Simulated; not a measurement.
**What settings do to one calculation: C started on a N site next to a N vacancy in β-Si3N4, 27 atoms, charge 0**

unnamed code (PAW, plane waves), atoms fixed. The base input:

```yaml
crystal:
  lattice:
    - [7.624715, 0.000000, 0.000000]
    - [-3.812357, 6.603197, 0.000000]
    - [0.000000, 0.000000, 5.820866]
  atoms:
    - { symbol: Si, position: [0.173563, 0.767703, 0.125402] }
    - { symbol: Si, position: [0.174362, 0.770954, 0.622543] }
    - { symbol: Si, position: [0.235929, 0.411424, 0.124726] }
    - { symbol: Si, position: [0.231209, 0.407381, 0.623822] }
    - { symbol: Si, position: [0.595303, 0.829930, 0.129808] }
    - { symbol: Si, position: [0.591826, 0.821902, 0.623287] }
    - { symbol: Si, position: [0.826429, 0.232691, 0.374629] }
    - { symbol: Si, position: [0.825035, 0.229299, 0.875608] }
    - { symbol: Si, position: [0.767717, 0.596961, 0.376729] }
    - { symbol: Si, position: [0.765640, 0.596532, 0.881643] }
    - { symbol: Si, position: [0.405045, 0.171419, 0.380459] }
    - { symbol: Si, position: [0.402470, 0.170215, 0.877964] }
    - { symbol: N, position: [0.330801, 0.667213, 0.128080] }
    - { symbol: N, position: [0.665858, 0.335535, 0.368415] }
    - { symbol: N, position: [0.665099, 0.332682, 0.876509] }
    - { symbol: N, position: [0.328040, 0.024173, 0.123034] }
    - { symbol: N, position: [0.333015, 0.028853, 0.626474] }
    - { symbol: N, position: [0.976140, 0.305849, 0.127190] }
    - { symbol: N, position: [0.965432, 0.293308, 0.619334] }
    - { symbol: N, position: [0.701242, 0.668853, 0.122475] }
    - { symbol: N, position: [0.670157, 0.971265, 0.374868] }
    - { symbol: N, position: [0.678351, 0.974041, 0.874725] }
    - { symbol: N, position: [0.035002, 0.701431, 0.371012] }
    - { symbol: N, position: [0.030304, 0.698383, 0.875438] }
    - { symbol: N, position: [0.293410, 0.323513, 0.373755] }
    - { symbol: N, position: [0.300349, 0.327614, 0.877905] }
    - { symbol: C, position: [0.702721, 0.673511, 0.628263] }
kpoints:
  mp_grid: { grid: [2, 2, 2], shift: [0.5, 0.5, 0.5] }
hamiltonian:
  xc: pbesol
scf:
  occupations: { method: fermi_dirac, width: 0.01 }
output:
  forces: true
  eigenvalues: true
  stress: true
  populations: true
```

Command:

```sh
dft run in.yaml --threads 7 --pin off --max-ram 13300MiB --runs-dir r --events-out ev --progress --plain
```

It converged in 9 iterations and 2.4 s of wall time on 7 threads of a Neoverse-V2 processor, on a host shared with other runs; peak host memory 0.93 GiB; largest force component 1.62 eV/Å, pressure 1.27 GPa. The cutoff was the default, 420 eV. The base isn't a converged reference: it has few k points, and its atoms are unrelaxed. Each run below changes the keys shown and caps the iterations.

```csv
run,changed,ending,iterations,free energy less the base (meV per atom),rms change of forces (eV/Å),change of pressure (GPa),"wall time (s, shared host)"
1,"xc_grid 1 (2 is the default), mixing beta 0.1, dr2_threshold 0.001, max_iter 90",converged,6,0.0,0.001,0.00,1.6 CPU
2,"width 0.03 eV, max_iter 80",converged,9,0.0,0.000,0.00,1.7 CPU
3,"xc_grid 1 (2 is the default), dispersion d3bjatm, dr2_threshold 0.001, max_iter 50",converged,6,other zero,0.006,-2.54,1.8 CPU
4,"dispersion d3bj, mixing algorithm broyden, ecutrho_ratio 8, max_iter 100",converged,9,other zero,0.006,-3.00,2 CPU
5,"max_iter 4, dr2_threshold 1e-09",not converged,–,–,–,–,–
6,"max_iter 90, k points a 1×1×2 mesh centred on Γ",converged,9,10.9,0.283,-0.03,0.7 CPU
7,"occupations methfessel_paxton, max_iter 4",not converged,–,–,–,–,–
8,max_iter 50,converged,9,0.0,0.000,0.00,1.7 CPU
9,"mixing algorithm linear, max_iter 100, k points a 2×2×2 mesh centred on Γ",refused,–,–,–,–,–
10,"accuracy high, max_iter 90, total_charge -2",converged,15,other zero,1.622,0.26,2.6 CPU
```

«Other zero»: another functional, charge or dispersion term moves the zero of energy, so the difference says nothing of accuracy.

Which changes leave the result alone, and which of the same physical model moves the forces most?

The forces move by under 0.002 eV/Å in runs 1, 2, 8. Run 6 (max_iter 90, k points a 1×1×2 mesh centred on Γ) moves them most among the runs with the same functional, charge and dispersion term, by 0.283 eV/Å.

Why did some runs give no result?

- run 5: did not converge after 4 iterations: dr2 = 3.36e-4 (threshold 1.00e-9), under the density mixer `msr1`, which `scf.mixing.algorithm: auto` chose by the deck's other keys (type `scf.mixing.algorithm: msr1` to keep it);
- run 7: did not converge after 4 iterations: dr2 = 3.36e-4 (threshold 1.00e-7), under the density mixer `msr1`, which `scf.mixing.algorithm: auto` chose by the deck's other keys (type `scf.mixing.algorithm: msr1` to keep it);
- run 9: YAML parse error: error: line 41 column 24: unknown variant `linear`, expected one of auto, anderson, broyden, msr1
